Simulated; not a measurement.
ZnO (rock salt, space group No. 225) at seven volumes, r²SCAN in a plane-wave PAW code, scaled uniformly. One row is withheld.

```tsv
V (Å³/atom)	P (GPa)	gap on the k-mesh (eV)
8.840	22.41	2.09
9.131	13.70	1.91
9.423	?	?
9.714	0.02	1.59
10.005	-5.33	1.45
10.297	-9.87	1.31
10.588	-13.73	1.18
```

Question: Fit the shown pressures and predict the withheld one.

Answer: P = (3/2)B₀(x^(7/2) − x^(5/2))[1 + (3/4)(B′ − 4)(x − 1)] with x = (V₀/V)^(2/3). Least squares on the six rows gives V₀ = 9.715 Å³/atom, B₀ = 193 GPa, B′ = 4.41. At V = 9.423, x = 1.0206 and P = 6.30 GPa. The run itself gave 6.30 GPa.

Question: Do the same for the gap.

Answer: A parabola in y = ln(V/V₀) gives E_g = 1.59 + (-5.0)y + (3)y² eV; at y = -0.0305 that is 1.75 eV. The run gave 1.75 eV.

Space group Fm-3m (rock salt). This is a known high-pressure phase of the composition, relaxed here to near zero pressure and then scaled in volume, with static atoms (no thermal or zero-point motion). Symmetry was held in the r²SCAN relaxation; phonons on a q-mesh show no instability.

Potentials: the later of the program's two PAW sets.
